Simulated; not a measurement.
Si in space group Fd-3m (No. 227; Si on 8a, Si on 32e, Si on 96g) at seven volumes, plane-wave PAW r²SCAN, cubic cell fixed and atoms relaxed at each. One row is withheld.

| V (Å³/atom) | P (GPa) |
|---|---|
| 21.201 | 7.63 |
| 21.900 | 4.68 |
| 22.599 | ? |
| 23.298 | 0.00 |
| 23.997 | -1.86 |
| 24.696 | -3.43 |
| 25.395 | -4.77 |

Fit the shown pressures and predict the withheld one.

Third-order Birch–Murnaghan: P = (3/2)B₀(x^(7/2) − x^(5/2))[1 + (3/4)(B′ − 4)(x − 1)] with x = (V₀/V)^(2/3). Least squares on the six rows gives V₀ = 23.296 Å³/atom, B₀ = 66.39 GPa, B′ = 4.22. At V = 22.599, x = 1.0205 and P = 2.15 GPa. The run itself gave 2.17 GPa.

The workflow started from a Materials Project entry (that database holds measured and hypothetical structures alike). Its sites differ from those of the usual phase in this space group: another stacking or structure type. Symmetry was held in the r²SCAN relaxation; its stability against distortions is not shown here.

Potentials: the earlier of the program's two PAW sets.
